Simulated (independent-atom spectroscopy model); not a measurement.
## X-ray reflectivity of Cu / Si

Model calculation of the specular X-ray reflectivity by Parratt recursion with Névot-Croce roughness and Henke factors; no beam divergence or background; θ is the grazing angle of incidence, not 2θ. Photon energy 17479.3 eV; layers from the top.

| layer | density (g/cm³) | thickness (nm) | roughness of its top (nm) |
| --- | --- | --- | --- |
| Cu | 7.92 | 3.17 | 0.75 |
| Si | 2.33 | substrate | 0.96 |

| θ (°) | log₁₀ R |
| --- | --- |
| 0.1 | -0.05 |
| 0.15 | -0.66 |
| 0.2 | -1.03 |
| 0.25 | -1.37 |
| 0.3 | -1.71 |
| 0.35 | -2.07 |
| 0.4 | -2.45 |
| 0.45 | -2.87 |
| 0.5 | -3.32 |
| 0.55 | -3.81 |
| 0.6 | -4.31 |
| 0.65 | -4.70 |
| 0.7 | -4.93 |
| 0.75 | -5.08 |
| 0.8 | -5.25 |
| 0.85 | -5.46 |
| 0.9 | -5.72 |
| 0.95 | -6.02 |
| 1 | -6.36 |
| 1.05 | -6.71 |
| 1.1 | -7.09 |
| 1.15 | -7.46 |
| 1.2 | -7.84 |
| 1.25 | -8.20 |
| 1.3 | -8.57 |
| 1.35 | -8.93 |

The reflectivity stays below one half from 0.15° on. Away from its ends the grid shows no minima deeper than 0.02 in log₁₀ R, and log₁₀ R is -8.9 at 1.35°.
